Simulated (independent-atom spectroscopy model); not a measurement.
Simulated: angle-resolved photoelectron peak ratio of a uniform film on a substrate, with effective attenuation lengths from TPP-2M inelastic mean free paths (nominal band gaps) corrected for elastic scattering by the single-scattering albedo, Dirac-Hartree-Slater cross sections, magic-angle geometry in the dipole approximation. Angles are from the surface normal. Film MoSe₂ (6.8 g/cm³) on Si (2.33 g/cm³), photon energy 1486.7 eV, peaks Mo 3p3/2 (film) and Si 2s (substrate).

Attenuation lengths: 1.65 nm for the film peak in the film, 1.95 nm for the substrate peak in the film and 2.75 nm in the substrate.

Problem. The model is R = R∞·[1 − exp(−d/(L_f cos θ))]/exp(−d/(L_s cos θ)), with L_f and L_s the lengths of the film and substrate peaks in the film, and R∞ = 1.213 the ratio of the two bulk signals. How thick is the film?

```
emission angle (°)  film/substrate ratio
                 0                  3.64
                10                  3.74
                20                  4.07
                30                  4.73
                40                  6.01
                45                  7.11
                50                  8.79
                55                  11.5
```

Solution. d = 2.6 nm. At normal emission 1 − exp(−d/L_f) = 0.794 and exp(−d/L_s) = 0.264, which gives R ≈ 3.64.
